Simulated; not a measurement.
# Hg: stiffness from a series of strains

```yaml
crystal:
  lattice:
    - [4.54000, 0.00000, 0.00000]
    - [-2.27000, 3.93176, 0.00000]
    - [0.00000, 0.00000, 3.87000]
  atoms:
    - { symbol: Hg, position: [0.33333, 0.66667, 0.50000] }
    - { symbol: Hg, position: [0.00000, 0.00000, 0.00000] }
    - { symbol: Hg, position: [0.66667, 0.33333, 0.50000] }
```

Atom numbers follow the list: Hg1, Hg2, Hg3.

The geometry is COD entry 1538509, unchecked; take it as a test cell.

Spin–orbit coupling is left out, though it moves levels of the heavy atoms by tenths of an eV or more.

Theory: DFT, PBEsol, all-electron LAPW, scalar-relativistic.

Sampling and basis: a Γ-centred 8×8×9 k mesh, Fermi–Dirac smearing of 0.05 eV, basis error target 0.5 meV/atom, no spin polarisation.

The strain is applied along the Cartesian axes of the cell as listed (the other components stay zero). Fractional coordinates are held (clamped ions).

σ is the change of stress from the unstrained cell, whose pressure is 7.78 GPa (positive in compression); in σ tension is positive, so slopes are stress–strain coefficients at that pressure. In a metal the k mesh adds noise.

Only quantities that a quadratic follows smoothly over the whole series are listed; rougher ones are left out.

```tsv
εzz	σzz (GPa)	σxx (GPa)
-0.0200	-0.92	-0.86
0.0000	0.00	0.00
0.0100	0.35	0.39
0.0200	0.61	0.76
```

(1) Fit the series and read off the stiffness at zero strain.

(2) One run, at εzz = -0.0100, is withheld. Predict its row.

Answers

(1) Least-squares fits y = p0 + p1 x + p2 x² to the rows give σzz (GPa): p1 = 38.3, p2 = -390; σxx (GPa): p1 = 40.5, p2 = -120. So C33 = 38 GPa and C13 = 40 GPa, for these axes.

(2) The fits give -0.42, -0.42; the run gave -0.43, -0.42.

Run times: 5 timed runs behind this (inputs of 3 atoms) took 2 to 4.7 min of wall time each (median 2 min), on one thread of Arm Neoverse V1. Launch command: `dft run input.yaml --threads 1 --pin off --max-ram 4096MiB --backend cpu --events-out ev --progress --plain --runs-dir out`. The hosts were shared, and the program was a development build.
